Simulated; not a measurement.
How far is this BaHfS3 from the hull?

Computed with DFT PBE, scalar-relativistic, plane waves, PAW. All cells share a 420 eV cutoff and Γ-centred k meshes spaced at most about 0.3 Å⁻¹ (2π included). No spin polarisation.

Energies over the elements count from the elements' standard structures at the same level, with no fitted energy shifts.

These are static total energies at zero pressure. These runs have no spin–orbit coupling, which can matter for Hf. The reference form of S is held partly by dispersion forces, which this level lacks.

The competitors are the elements and 10 reference phases of this chemical system (from databases or known types, among them Ba2HfS4, Ba2S3, BaHfS3, BaS, BaS2, BaS3, Hf2S, HfS), relaxed at the same level; other known phases may be missing.

The candidate was reached from: perovskite family, tilts a0a0c+.

```
Ba Hf S
1.0
     6.98472    0.00000    0.00000
     0.00000    6.98472    0.00000
     0.00000    0.00000    5.09759
Ba Hf S
2 2 6
Direct
  0.00000 0.50000 0.50000
  0.50000 0.00000 0.50000
  0.50000 0.50000 0.00000
  0.00000 0.00000 0.00000
  0.80084 0.30084 0.00000
  0.69916 0.80084 0.00000
  0.50000 0.50000 0.50000
  0.19916 0.69916 0.00000
  0.30084 0.19916 0.00000
  0.00000 0.00000 0.50000
```

Q: Is it stable, and against what?

A: Not the lowest form: another structure of the same formula lies lower. Its formation energy is -1.848 eV/atom. The lowest competing phase at this composition is this:

```tsv
phase	space group	source	share of atoms	ΔE_f (eV/atom)
BaHfS3	Pnma (No. 62)	Materials Project	1.0000	-1.862
```

The candidate lies 14 meV/atom above this phase. The candidate matches no cell in the subsets of the Crystallography Open Database and the Materials Project at hand. That margin is within the range where metastable phases are often made. Checks: no imaginary mode at Γ (other wave vectors untested).
